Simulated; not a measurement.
The relaxation started from an entry of Materials Project.

One stationary structure of HfSiOs. Space group P-62m (No. 189). Calculation: r2SCAN (plane waves to 500 eV, PAW, scalar-relativistic).

```cif
data_Hf3Os3Si3
_chemical_formula_sum 'Hf3 Si3 Os3'
_space_group_name_H-M_alt 'P 1'
_space_group_IT_number 1
_cell_length_a 6.59922
_cell_length_b 6.59922
_cell_length_c 3.72150
_cell_angle_alpha 90.000
_cell_angle_beta 90.000
_cell_angle_gamma 120.000
loop_
_space_group_symop_operation_xyz
  'x, y, z'
loop_
_atom_site_label
_atom_site_type_symbol
_atom_site_fract_x
_atom_site_fract_y
_atom_site_fract_z
_atom_site_occupancy
Hf1 Hf 0.41660 0.00000 0.50000 1
Hf2 Hf 0.58340 0.58340 0.50000 1
Hf3 Hf 0.00000 0.41660 0.50000 1
Si1 Si 0.33333 0.66667 0.00000 1
Si2 Si 0.66667 0.33333 0.00000 1
Si3 Si 0.00000 0.00000 0.50000 1
Os1 Os 0.75339 0.00000 0.00000 1
Os2 Os 0.24661 0.24661 0.00000 1
Os3 Os 0.00000 0.75339 0.00000 1
```

| Property | Result |
|---|---|
| Volume per atom | 15.60 Å³ |
| Band gap | zero (metallic) |
| Density of states at the Fermi level | about 0.50 states/eV/atom (0.05 eV Fermi–Dirac broadening, 8×8×13 k-mesh) |
| Shortest distances | Os–Si 2.47 Å; Hf–Si 2.72 Å; Os–Os 2.82 Å; Hf–Os 2.90 Å |
| k-mesh | 8×8×13 |

Band energies at high-symmetry points (eV from the Fermi level; labels of this space group; no spin-orbit coupling), from −5 eV up to 4.0 eV:

```json
[
 {"point": "Γ", "energies": "-4.97 -4.09 -4.09 -3.93 -3.26 -3.26 -2.99 -2.83 -2.83 -2.17 -2.17 -1.87 -1.87 -0.39 -0.13 0.62 0.62 1.02 1.14 1.46 1.46 2.47 2.47 2.58 3.18 3.55 3.55 3.93"},
 {"point": "M", "energies": "-4.42 -4.14 -3.93 -3.85 -3.57 -3.21 -2.69 -2.18 -2.04 -1.98 -1.77 -1.55 -1.32 -1.27 -0.89 -0.07 0.32 0.63 0.80 1.67 1.97 2.16 2.55 3.32 3.72 3.74 3.88"},
 {"point": "K", "energies": "-4.62 -4.62 -4.36 -3.76 -3.76 -3.53 -2.63 -2.63 -2.41 -2.36 -2.36 -1.75 -1.51 -1.51 -0.33 -0.33 -0.26 -0.26 0.11 0.98 1.62 1.71 1.71 3.05 3.43 3.43"},
 {"point": "A", "energies": "-4.27 -4.27 -3.90 -3.43 -2.99 -2.99 -2.63 -2.63 -2.06 -2.06 -1.41 -1.28 -1.17 -1.17 -0.86 -0.35 -0.35 1.47 1.86 1.86 2.30 2.30 3.07 3.07 3.15"},
 {"point": "L", "energies": "-4.91 -4.90 -4.40 -4.35 -3.78 -3.70 -3.18 -2.98 -2.96 -2.75 -2.52 -2.45 -2.24 -1.81 -1.72 -1.24 -1.24 -1.21 -0.71 -0.68 1.16 2.10 2.91 3.21 3.23 3.25 3.50"},
 {"point": "H", "energies": "-4.80 -4.74 -4.74 -4.03 -4.03 -3.66 -2.98 -2.90 -2.74 -2.74 -2.54 -2.54 -2.34 -1.98 -1.98 -1.24 -1.24 -1.13 -0.71 -0.71 1.17 2.34 3.11 3.11 3.29 3.46 3.46"}
]
```

No spin polarisation in the result.

The run could not lose the symmetry of its start; a randomly shaken copy of 9 atoms returns to this structure.
